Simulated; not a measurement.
A starting guess for CdTe:

```yaml
crystal:
  lattice:
    - [0.00000, 3.31833, 3.31833]
    - [3.31833, 0.00000, 3.31833]
    - [3.31833, 3.31833, 0.00000]
  atoms:
    - { symbol: Te, position: [0.75000, 0.75000, 0.75000] }
    - { symbol: Cd, position: [0.00000, 0.00000, 0.00000] }
```

Question: What pressure does r²SCAN (plane waves, PAW) find here?

Answer: -1.3 GPa.

Question: Cell and atoms are relaxed under the start's symmetry. What changes?

Answer: The volume shrinks by 3.4 % and the energy changes by -5 meV/atom; space group F-43m. Structure at the end of this first relaxation, on a coarse k-mesh:
```yaml
crystal:
  lattice:
    - [0.00000, 3.28030, 3.28030]
    - [3.28030, 0.00000, 3.28030]
    - [3.28030, 3.28030, 0.00000]
  atoms:
    - { symbol: Te, position: [0.75000, 0.75000, 0.75000] }
    - { symbol: Cd, position: [0.00000, 0.00000, 0.00000] }
```

Symmetry was held in the r²SCAN relaxation. Spin–orbit coupling is left out wherever it is not named.

Potentials: the later of the program's two PAW sets.
